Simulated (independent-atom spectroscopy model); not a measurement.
# X-ray reflectivity of Nb₂O₅ / Si

Model calculation of the specular X-ray reflectivity by Parratt recursion with Névot-Croce roughness and Henke factors; no beam divergence or background; θ is the grazing angle of incidence, not 2θ. Photon energy 8047.8 eV; layers from the top.

```
layer  density (g/cm³)  thickness (nm)  roughness of its top (nm)
Nb₂O₅             3.98            8.06                       0.49
   Si             2.33       substrate                       0.73
```

(θ (°), log₁₀ R): (0.100, -0.01), (0.150, -0.02), (0.200, -0.05), (0.250, -0.38), (0.300, -0.69), (0.350, -1.00), (0.400, -1.32), (0.450, -1.68), (0.500, -2.07), (0.550, -2.50), (0.600, -2.85), (0.650, -2.97), (0.700, -2.94), (0.750, -2.91), (0.800, -2.94), (0.850, -3.02), (0.900, -3.16), (0.950, -3.34), (1.000, -3.57), (1.050, -3.82), (1.100, -4.04), (1.150, -4.16), (1.200, -4.16), (1.250, -4.13), (1.300, -4.13), (1.350, -4.17), (1.400, -4.24), (1.450, -4.36), (1.500, -4.52), (1.550, -4.69), (1.600, -4.87), (1.650, -5.00), (1.700, -5.08), (1.750, -5.10), (1.800, -5.12), (1.850, -5.14), (1.900, -5.20), (1.950, -5.28), (2.000, -5.39), (2.050, -5.52), (2.100, -5.66), (2.150, -5.78), (2.200, -5.88), (2.250, -5.96), (2.300, -6.01), (2.350, -6.06), (2.400, -6.12), (2.450, -6.19), (2.500, -6.28), (2.550, -6.38), (2.600, -6.49), (2.650, -6.61), (2.700, -6.71), (2.750, -6.81), (2.800, -6.89), (2.850, -6.97), (2.900, -7.04), (2.950, -7.12), (3.000, -7.21), (3.050, -7.30)

The reflectivity stays below one half from 0.25° on. Away from its ends the grid shows 2 minima deeper than 0.02 in log₁₀ R, and log₁₀ R is -7.3 at 3.05°.
